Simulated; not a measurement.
An unnamed-code run. Input:

Unnamed-code input:
```yaml
crystal:
  lattice:
    - [0.0, 2.274213784, 2.274213784]
    - [2.274213784, 0.0, 2.274213784]
    - [2.274213784, 2.274213784, 0.0]
  atoms:
    - { symbol: Ga, position: [0.0, 0.0, 0.0] }
    - { symbol: N, position: [0.25, 0.25, 0.25] }
kpoints:
  mp_grid: { grid: [10, 10, 10] }
  band_path:
    path:
      - [[0.0, 0.0, 0.0], [0.5, 0.0, 0.5], [0.625, 0.25, 0.625]]  # Γ-X-U
      - [[0.375, 0.375, 0.75], [0.0, 0.0, 0.0], [0.5, 0.5, 0.5], [0.5, 0.25, 0.75], [0.5, 0.0, 0.5]]  # K-Γ-L-W-X
      - [VBM, CBM]
    npoints: 18
basis: { xc_grid: 2 }
hamiltonian:
  xc: pbe
  pseudopotentials: { kind: paw }
scf:
  n_extra_bands: 8
  convergence: { dr2_threshold: 0.0000000001 }
  occupations: { method: fixed }
checkpoint: { write: static.run }
output:
  forces: true
  stress: true
  eigenvalues: true
  cutoff_correction: 700 eV
  dos:
    e_range: [-15.0, 12.0]
    de: 0.05
    nscf_kmesh: { grid: [16, 16, 16] }
    projected: { site_lists: { cell: [Ga, N] } }
```

Output (shortened):

```
Pseudopotentials: kind: paw
Pseudopotential: Ga, paw, valence charge 13
Pseudopotential: N, paw, valence charge 5
Functional definition: PBE
Crystal: 2 atoms, lattice volume = 23.525 Å³
Basis set: ecut = 420 eV, 459 PW (Γ), exchange–correlation on 48×48×48 points (8 copies of the dense FFT grid, shifted against one another)
Bands: 17, of which v1, the nominal top of the filled ones, is band 9 counted from 1 (8 counted from 0)
Symmetry: 24 space group operations
Space group: F-43m (ITA 216), of the structure as read, at distance tolerance 2.9e-5 Å
k-points: 47 of 1000 (time reversal used)
Initial wavefunctions: pseudopotential atomic-orbital guess
Eigensolver: davidson
Functional: x = pbe(κ = 0.804, μ = 0.2195149727645171), c = pbe(β = 0.06672455060314922)
SCF iter   1: F=—  HF=-4167.907674 eV  |F-HF|=—  |Δ(HF+E_count)|=         —  Δρ=6.61e-4  dr2=4.96e-5  ethr=1.77e-3  ⟨swp⟩=4.1  Hψ=3367  notcnv=0  defer=254
all-band conjugate gradients solve this SCF's bands
preconditioner: auto → none
SCF iter   2: F=—  HF=-4167.907890 eV  |F-HF|=—  |Δ(HF+E_count)|=   2.17e-4  Δρ=3.60e-4  dr2=1.07e-5  ethr=2.76e-7  ⟨swp⟩=2.4  Hψ=1707  notcnv=0  defer=280
SCF iter   3: F=—  HF=-4167.907926 eV  |F-HF|=—  |Δ(HF+E_count)|=   3.53e-5  Δρ=1.63e-4  dr2=2.52e-6  ethr=5.93e-8  ⟨swp⟩=2.0  Hψ=974  notcnv=0  defer=194
SCF iter   4: F=—  HF=-4167.907943 eV  |F-HF|=—  |Δ(HF+E_count)|=   1.72e-5  Δρ=5.35e-5  dr2=4.10e-7  ethr=1.40e-8  ⟨swp⟩=2.0  Hψ=1070  notcnv=0  defer=152
SCF iter   5: F=—  HF=-4167.907943 eV  |F-HF|=—  |Δ(HF+E_count)|=   4.04e-7  Δρ=9.47e-6  dr2=1.17e-8  ethr=2.28e-9  ⟨swp⟩=2.0  Hψ=838  notcnv=0  defer=152
SCF iter   6: F=—  HF=-4167.907943 eV  |F-HF|=—  |Δ(HF+E_count)|=   8.87e-9  Δρ=6.13e-6  dr2=4.11e-9  ethr=6.50e-11  ⟨swp⟩=2.0  Hψ=1070  notcnv=0  defer=152
SCF iter   7: F=—  HF=-4167.907943 eV  |F-HF|=—  |Δ(HF+E_count)|=   1.44e-9  Δρ=1.57e-6  dr2=2.38e-10  ethr=2.28e-11  ⟨swp⟩=2.1  Hψ=952  notcnv=0  defer=152
SCF iter   8: F=-4167.907943 eV  HF=-4167.907943 eV  |F-HF|=1.82e-12  |Δ(HF+E_count)|=  2.46e-11  Δρ=2.41e-7  dr2=6.50e-12  ethr=1.00e-12  ⟨swp⟩=8.3  Hψ=3795  notcnv=0
SCF 1 converged in 8 iterations: F = -4167.907943 eV  dr2 = 6.50e-12
NSCF: frozen V_eff on 16 k-points
NSCF: frozen V_eff on 16 k-points
NSCF: frozen V_eff on 10 k-points
NSCF: frozen V_eff on 2 k-points
NSCF: frozen V_eff on 2 k-points
NSCF: frozen V_eff on 2 k-points
NSCF: frozen V_eff on 2 k-points
NSCF: frozen V_eff on 2 k-points
NSCF: frozen V_eff on 2 k-points
NSCF: frozen V_eff on 129 k-points
NSCF: frozen V_eff on 145 k-points
SCF converged after 8 iterations
Free energy (F): -4167.907943 eV
Harris-Foulkes:  -4167.907943 eV  (|F-HF|=1.82e-12)
Internal energy: -4167.907943 eV  (E = F + TS)
E sigma→0 (E₀):  -4167.907943 eV
Estimated correction to a cutoff of 700 eV: -0.007574 eV
Fermi energy:    9.238751 eV
--- Per-component energies (eV) ---
  E_band       = -12.255815
  E_kinetic    = 246.001998
  E_local      = -1971.419870  (includes V_loc(G=0)·N_el)
  E_nonlocal   = 474.232319
  E_hartree    = 904.980669
  E_xc         = -128.406614
  E_vxc        = -133.612519  (∫ρ·V_xc dr)
  E_paw        = -2120.319626  (= ΣΔE_a)
  E_vpaw       = -437.419135  (= ΣTr[D̂ρ^β])
  E_aug_tail   = 0.000031  (compensation charges beyond the density's cutoff)
  E_ewald      = -1572.976850
  E_smearing   =  0.000000  (= −TS)
  E_closure    = 0.000000  (closes the sum)
  Σ components = -4167.907943   (vs F -4167.907943, Δ=0.00e0)
  [band-id]    e_kinetic+e_local+e_nonlocal+2·e_hartree+e_vxc+e_vpaw+e_augmentation_tail = -12.255839   (vs E_band -12.255815, Δ=-2.40e-5)
--- Forces (eV/Å), atoms counted from 1 ---
  atom   1  Ga     0.00000000     0.00000000     0.00000000
  atom   2  N      0.00000000     0.00000000     0.00000000
  max |Σ_I F_I| component: 4.63e-17 eV/Å
--- Stress (GPa, compression-positive) ---
        0.009572       0.000000       0.000000
        0.000000       0.009572       0.000000
        0.000000       0.000000       0.009572
  P = ⅓ Tr σ = 0.0096 GPa (0.096 kbar)
  The stress holds the Pulay correction. Without it, at fixed plane waves, as pw.x and ABINIT print it: P = -0.4874 GPa
  The stress includes an estimate of the error left by incomplete SCF convergence (largest component  0.0000 GPa; it does not cover the PAW one-centre terms).
--- Band table (eV; the first three rows and the last of 47) ---
  k-point 0: bands = ["-6.4631", "-4.2268", "-4.2268", "-4.2268", "-3.9362", "-3.9362", "9.2388", "9.2388", "9.2388", "10.7798", "19.3775", "19.3775", "19.3775", "26.4684", "27.8118", "27.8118", "27.8118"]
  k-point 1: bands = ["-6.3607", "-4.2143", "-4.2143", "-4.1848", "-3.9374", "-3.9374", "8.1263", "9.1356", "9.1356", "11.6608", "18.8804", "19.5349", "19.5349", "26.5109", "26.5109", "26.5375", "27.9289"]
  k-point 2: bands = ["-6.1081", "-4.1854", "-4.1854", "-4.0124", "-3.9361", "-3.9361", "6.3528", "8.8825", "8.8825", "12.7333", "18.1074", "19.7911", "19.7911", "25.4451", "25.7620", "25.7620", "30.1757"]
  k-point 46: bands = ["-5.5214", "-4.0946", "-4.0583", "-3.9379", "-3.9109", "-2.0050", "3.5922", "5.7665", "5.8093", "15.0150", "17.1770", "19.7370", "20.3006", "23.9579", "28.7475", "32.0247", "33.0654"]
  band table: 17 of 17 bands, residual norms ≤ 1.0e-3 eV
```

Cost: very roughly 7 core-seconds on shared cores.

The cell was relaxed with PBE under the symmetry of its start. Scalar-relativistic: spin–orbit coupling is off unless named, which matters more the heavier the elements.

Potentials: the later of the program's two PAW sets.

The unnamed code is a plane-wave DFT program.
